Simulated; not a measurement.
GeS:
```xyz
8
Lattice="8.3350 0.0000 0.0000 0.0000 3.5888 0.0000 0.0000 0.0000 5.8531" Properties=species:S:1:pos:R:3 pbc="T T T"
Ge     4.3047     0.8972     4.4200
Ge     0.1372     0.8972     4.3596
Ge     4.0303     2.6916     1.4331
Ge     8.1978     2.6916     1.4935
S      6.9271     0.8972     0.4751
S      2.7596     0.8972     2.4515
S      1.4079     2.6916     5.3780
S      5.5754     2.6916     3.4016
```

Relaxed with r²SCAN.

Problem. Map the valence electron density (e/Å³), cut off at 0.9 on the plane through (0.516, 0.250, 0.755) spanned by u = [1, 0, 0] and v = [0, 0, 1] in lattice vectors, from DFT-r²SCAN with PAW potentials.

Solution. x is the fraction of u, y of v (the angle between them is 90°; rows are the nearest grid lines); atoms in the plane: Ge at (0.00, 0.00), Ge at (0.50, 0.99), S at (0.31, 0.33), S at (0.81, 0.66).
```
y \ x   0.000  0.100  0.175  0.275  0.375  0.450  0.550  0.625  0.725  0.825  0.900   1.00
------  -----  -----  -----  -----  -----  -----  -----  -----  -----  -----  -----  -----
1.00    0.900  0.563  0.083  0.047  0.311  0.900  0.900  0.258  0.043  0.097  0.636  0.900
0.931   0.900  0.391  0.092  0.038  0.276  0.900  0.900  0.219  0.060  0.145  0.469  0.900
0.862   0.631  0.213  0.087  0.035  0.172  0.662  0.602  0.144  0.150  0.359  0.414  0.631
0.759   0.148  0.079  0.055  0.026  0.058  0.137  0.122  0.088  0.627  0.900  0.773  0.148
0.690   0.116  0.042  0.035  0.023  0.035  0.059  0.053  0.084  0.900  0.229  0.900  0.116
0.621   0.105  0.027  0.027  0.042  0.051  0.052  0.038  0.075  0.900  0.498  0.900  0.105
0.552   0.089  0.025  0.042  0.140  0.146  0.085  0.038  0.053  0.499  0.900  0.581  0.089
0.448   0.059  0.036  0.145  0.852  0.725  0.216  0.039  0.027  0.099  0.206  0.145  0.059
0.379   0.047  0.046  0.257  0.900  0.900  0.321  0.042  0.025  0.036  0.057  0.058  0.047
0.310   0.058  0.056  0.297  0.824  0.900  0.358  0.052  0.037  0.027  0.026  0.041  0.058
0.241   0.135  0.078  0.223  0.900  0.900  0.330  0.085  0.066  0.036  0.028  0.072  0.135
0.138   0.782  0.208  0.100  0.317  0.435  0.442  0.328  0.148  0.048  0.057  0.256  0.782
0.0690  0.900  0.397  0.078  0.098  0.302  0.900  0.900  0.218  0.047  0.080  0.481  0.900
0.000   0.900  0.563  0.083  0.047  0.311  0.900  0.900  0.258  0.043  0.097  0.636  0.900
```

The density is the valence pseudo-density with augmentation charge, so density and ELF within about 1 Å of a nucleus are not all-electron values.

Space group Pnma. The cell was relaxed with r²SCAN under the symmetry of its start. The volume moved by 57 % from the start of the relaxation.

Potentials: the later of the program's two PAW sets.
